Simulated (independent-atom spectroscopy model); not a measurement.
X-ray reflectivity of In₂O₃ / GaAs / LiNbO₃ / Sn / GaN

Simulated: specular X-ray reflectivity by Parratt recursion with Névot-Croce roughness and Henke factors; no beam divergence or background; θ is the grazing angle of incidence, not 2θ. Photon energy 6930.3 eV; layers from the top.

```tsv
layer	density (g/cm³)	thickness (nm)	roughness of its top (nm)
In₂O₃	6.98	2.89	0.7
GaAs	5.01	7.64	0.69
LiNbO₃	4.55	30.4	0.34
Sn	6.98	55.5	0.58
GaN	6.15	substrate	0.8
```

| θ (°) | log₁₀ R |
| --- | --- |
| 0.06 | -0.01 |
| 0.07 | -0.02 |
| 0.08 | -0.02 |
| 0.09 | -0.02 |
| 0.1 | -0.02 |
| 0.11 | -0.02 |
| 0.12 | -0.03 |
| 0.13 | -0.03 |
| 0.14 | -0.03 |
| 0.15 | -0.03 |
| 0.16 | -0.04 |
| 0.17 | -0.04 |
| 0.18 | -0.04 |
| 0.19 | -0.05 |
| 0.2 | -0.05 |
| 0.21 | -0.05 |
| 0.22 | -0.06 |
| 0.23 | -0.06 |
| 0.24 | -0.06 |
| 0.25 | -0.07 |
| 0.26 | -0.07 |
| 0.27 | -0.08 |
| 0.28 | -0.09 |
| 0.29 | -0.09 |
| 0.3 | -0.10 |
| 0.31 | -0.11 |
| 0.32 | -0.13 |
| 0.33 | -0.15 |
| 0.34 | -0.20 |
| 0.35 | -0.32 |
| 0.36 | -0.59 |
| 0.37 | -0.44 |
| 0.38 | -0.43 |
| 0.39 | -0.65 |
| 0.4 | -1.27 |
| 0.41 | -1.05 |
| 0.42 | -0.75 |
| 0.43 | -0.71 |
| 0.44 | -0.81 |
| 0.45 | -1.02 |
| 0.46 | -1.34 |
| 0.47 | -1.59 |
| 0.48 | -1.46 |
| 0.49 | -1.27 |
| 0.5 | -1.18 |
| 0.51 | -1.15 |
| 0.52 | -1.20 |
| 0.53 | -1.32 |
| 0.54 | -1.52 |
| 0.55 | -1.71 |

The reflectivity stays below one half from 0.35° on. Away from its ends the grid shows 3 minima deeper than 0.02 in log₁₀ R, and log₁₀ R is -1.7 at 0.55°.
